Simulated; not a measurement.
K2LiRhF6 in space group Fm-3m (No. 225; K on 8c, Li on 4b, Rh on 4a, F on 24e) under volume change, plane-wave PAW r²SCAN, atoms relaxed at each volume in a fixed cubic cell.

| V (Å³/atom) | E − E(relaxed) (meV/atom) | P (GPa) | gap on the k-mesh (eV) |
|---|---|---|---|
| 11.735 | 22.5 | 6.89 | 2.69 |
| 12.122 | 9.3 | 4.15 | 2.64 |
| 12.509 | 2.2 | 1.87 | 2.60 |
| 12.896 | 0.0 | 0.01 | 2.56 |
| 13.283 | 1.9 | -1.52 | 2.53 |
| 13.670 | 7.1 | -2.75 | 2.51 |
| 14.057 | 15.1 | -3.80 | 2.48 |

**Question.** What does a third-order Birch–Murnaghan fit give for V₀, B₀ and B′?

**Answer.** V₀ = 12.90 Å³/atom, B₀ = 56.0 GPa, B′ = 5.6.

**Question.** How does the gap respond to pressure near equilibrium?

**Answer.** dE_g/d ln V ≈ -1.1 eV, so dE_g/dP = −(dE_g/d ln V)/B₀ ≈ 20 meV/GPa (for the gap sampled on this mesh).

The workflow started from a Materials Project entry (that database holds measured and hypothetical structures alike); the Crystallography Open Database copy checked does not list it. Whether it is the stable phase at ambient conditions was not checked. Symmetry was held in the r²SCAN relaxation; whether a distortion lowers the energy is not shown. No spin polarisation was allowed. Scalar-relativistic: spin–orbit coupling is off unless named, which matters more the heavier the elements.

Potentials: the later of the program's two PAW sets.
